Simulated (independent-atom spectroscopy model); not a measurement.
Microprobe k-ratios of AlN

Material: AlN, density 3.26 g/cm³ (nominal value). Simulated microprobe data: single-scattering Monte Carlo (8000 tracks, Dirac elastic cross sections, Joy-Luo stopping), k-ratios against notional pure-element standards, absorption on the way out, no fluorescence or Coster-Kronig feeding. H to Be give no line. Absorption of lines under 1 keV comes from tables that are poor there, so their k-ratios are uncertain by tens of per cent; lines near an edge of the matrix are ill-defined too.

Beam 20 keV at normal incidence, take-off angle 40°.

| line | mass share (%) | k-ratio | k / mass fraction | escaping fraction | mean depth (nm) |
| --- | --- | --- | --- | --- | --- |
| Al Kα | 65.8 | 0.560 | 0.85 | 0.73 | 1000 |
| N Kα | 34.2 | 0.0773 | 0.23 | 0.09 | 1100 |

Run: 0.73 s of CPU time on 1 thread of Intel(R) Xeon(R) Processor @ 2.60GHz (shared host), peak memory 0.87 GiB. The time includes the standards where they had not yet been cached.
